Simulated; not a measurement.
ZrN (rock salt)

```
ZrN
1.0
    0.00000     2.29307     2.29307
    2.29307     0.00000     2.29307
    2.29307     2.29307     0.00000
N Zr
1 1
Direct
  0.00000   0.00000   0.00000
  0.50000   0.50000   0.50000
```

Equation-of-state scan: isotropic scaling of the cell above, V₀ being its volume. Symmetry pins the atoms to their sites.

Calculation: r2SCAN (plane waves to 500 eV, PAW, scalar-relativistic). k mesh 18×18×18 (Γ-centred), Fermi-Dirac smearing 0.05 eV. E stands for the smeared free energy. Compression counts positive. ZrN is run without spin polarisation. ZrN was relaxed with its symmetry unable to fall. The zero of ΔE is the relaxed starting cell.

**Question.** Give the computed ΔE (kJ/mol of atoms) and P (GPa) at V/V₀ = 0.900, 0.925, 0.950, 0.975, 1.025, 1.050, 1.075, 1.100.

**Answer.** 
| V/V₀ | ΔE (kJ/mol of atoms) | P (GPa) |
|---|---|---|
| 0.900 | 11.5 | 34.6 |
| 0.925 | 6.1 | 24.1 |
| 0.950 | 2.6 | 15.0 |
| 0.975 | 0.6 | 7.0 |
| 1.025 | 0.6 | -6.1 |
| 1.050 | 2.2 | -11.5 |
| 1.075 | 4.7 | -16.3 |
| 1.100 | 8.1 | -20.4 |

(Under strain, the slope of the energy per volume gives the stress and its curvature an elastic modulus.)
